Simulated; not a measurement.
### Question
Each is relaxed and computed with an electronic-structure code at the r²SCAN level (PAW). Which is the only one that comes out without a gap at this level?
(A) InSb, zinc blende
(B) GaSb, P6_3mc (Ga on 2b, Sb on 2b, Ga on 2a, Sb on 2a)
(C) CaO, zinc blende
(D) InP, P6_222 (In on 3d, P on 3c)

### Answer
A, InSb, zinc blende. InSb: no gap at this level (a failure of the method, since real InSb is a narrow-gap semiconductor); InP: gap 0.41 eV; GaSb: gap 0.42 eV (direct); CaO: gap 3.76 eV (indirect). Typed or built starts, not in the databases checked: InP, P6_222 (In on 3d, P on 3c); CaO, zinc blende. Not the usual ambient phase: InP, P6_222 (In on 3d, P on 3c); GaSb, P6_3mc (Ga on 2b, Sb on 2b, Ga on 2a, Sb on 2a); CaO, zinc blende. All cells were relaxed under the symmetry of their starts (and spin orders); stability against distortions was not tested throughout. Spin–orbit coupling is left out wherever it is not named.

Potentials: the earlier of the program's two PAW sets. The files were generated under PBE; for other functionals the program regenerates the frozen cores, and for LDA and PBEsol the local potential too.
